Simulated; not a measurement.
# Nb₂GaP₃ and its competing phases

All numbers below come from DFT PBE, scalar-relativistic, plane waves, PAW. Settings: cutoff 420 eV, Γ-centred meshes spaced at most about 0.3 Å⁻¹, and about 0.25 Å⁻¹ or finer for metals (2π included), Gaussian smearing. No spin polarisation.

The zero of energy is the elements' standard structures at the same level; no fitted shifts are applied. The references include black phosphorus.

All energies are static (0 K, no zero-point motion). The reference form of P is held partly by dispersion forces, which this level lacks.

The competitors are the elements and 13 reference phases of this chemical system (from databases or known types, among them GaP, Nb2P, Nb3Ga, Nb3Ga2, Nb3P, Nb5Ga13, Nb5Ga3, Nb5Ga4), relaxed at the same level; other known phases may be missing.

The candidate was reached from: Ge3Te2Se type (P-3m1).

```
Nb Ga P
1.0
     3.56788    0.00000    0.00000
    -1.78394    3.08987    0.00000
     0.00000    0.00000    9.27493
Nb Ga P
2 1 3
Direct
  0.33333 0.66667 0.64333
  0.66667 0.33333 0.35667
  0.00000 0.00000 0.00000
  0.00000 0.00000 0.50000
  0.33333 0.66667 0.17647
  0.66667 0.33333 0.82353
```

Task: Where does it stand against these competitors?

Result: Not stable. Its formation energy is -0.498 eV/atom. The lowest competing mixture at this composition is this:

```json
{"phase": "GaP", "space group": "F-43m (No. 216)", "source": "Materials Project", "share of atoms": "0.3333", "ΔE_f (eV/atom)": "-0.432"}
{"phase": "NbP", "space group": "I4_1md (No. 109)", "source": "Materials Project", "share of atoms": "0.6667", "ΔE_f (eV/atom)": "-1.039"}
```

The mixture lies at -0.837 eV/atom, and the candidate lies 0.34 eV/atom above it. The candidate matches no cell in the subsets of the Crystallography Open Database and the Materials Project at hand. A phase this far over the hull is unlikely to be made.
